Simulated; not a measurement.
AlP:
```cif
data_Al3P3
_chemical_formula_sum 'Al3 P3'
_space_group_name_H-M_alt 'P 1'
_space_group_IT_number 1
_cell_length_a 3.82754
_cell_length_b 3.82754
_cell_length_c 8.63740
_cell_angle_alpha 90.000
_cell_angle_beta 90.000
_cell_angle_gamma 120.000
loop_
_space_group_symop_operation_xyz
  'x, y, z'
loop_
_atom_site_label
_atom_site_type_symbol
_atom_site_fract_x
_atom_site_fract_y
_atom_site_fract_z
_atom_site_occupancy
Al1 Al 0.50000 0.00000 0.50000 1
Al2 Al 0.00000 0.50000 0.16667 1
Al3 Al 0.50000 0.50000 0.83333 1
P1 P 0.50000 0.00000 0.00000 1
P2 P 0.00000 0.50000 0.66667 1
P3 P 0.50000 0.50000 0.33333 1
```

This is the HSE06-relaxed structure.

Question: All from HSE06 (plane waves, PAW), unless another level is named. Estimate the smallest direct gap on the standard path.

Answer: 2.74 eV.

Question: And the conduction-band minimum?

Answer: at M (3 equivalent valleys).

Question: Next, the valence-band maximum?

Answer: at Γ.

Space group P6_222. The cell is a constructed one: a structure type filled with these elements; neither database checked (COD, Materials Project) lists it. It is not the phase usual at ambient conditions (space group No. 216). The HSE06 relaxation kept the symmetry of its start; whether a distortion lowers the energy is not shown. The hybrid was solved on a coarse mesh and at only a few points along each segment of the path. Its band edges are the extreme levels among these, and the smallest direct gap is the smallest at the path's points; k-points in between could give somewhat smaller gaps.

Potentials: the later of the program's two PAW sets.
